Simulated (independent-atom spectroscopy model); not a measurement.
# X-ray reflectivity of SiO₂ / Si

Simulated: specular X-ray reflectivity by Parratt recursion with Névot-Croce roughness and Henke factors; no beam divergence or background; θ is the grazing angle of incidence, not 2θ. Photon energy 10000 eV; layers from the top.

| layer | density (g/cm³) | thickness (nm) | roughness of its top (nm) |
| --- | --- | --- | --- |
| SiO₂ | 2.08 | 3.23 | 0.8 |
| Si | 2.33 | substrate | 0.17 |

```
θ (°)  log₁₀ R
  0.1    -0.01
 0.15    -0.02
  0.2    -0.86
 0.25    -1.59
  0.3    -2.07
 0.35    -2.46
  0.4    -2.79
 0.45    -3.10
  0.5    -3.37
 0.55    -3.62
  0.6    -3.84
 0.65    -4.03
  0.7    -4.20
 0.75    -4.34
  0.8    -4.47
 0.85    -4.58
  0.9    -4.70
 0.95    -4.81
    1    -4.93
 1.05    -5.06
  1.1    -5.20
 1.15    -5.35
  1.2    -5.51
 1.25    -5.69
  1.3    -5.89
 1.35    -6.11
  1.4    -6.36
 1.45    -6.64
  1.5    -6.97
 1.55    -7.35
  1.6    -7.72
 1.65    -7.85
  1.7    -7.73
 1.75    -7.57
  1.8    -7.47
 1.85    -7.41
  1.9    -7.38
 1.95    -7.38
    2    -7.40
 2.05    -7.43
```

The reflectivity stays below one half from 0.2° on. Away from its ends the grid shows 1 minimum deeper than 0.02 in log₁₀ R, and log₁₀ R is -7.4 at 2.05°.
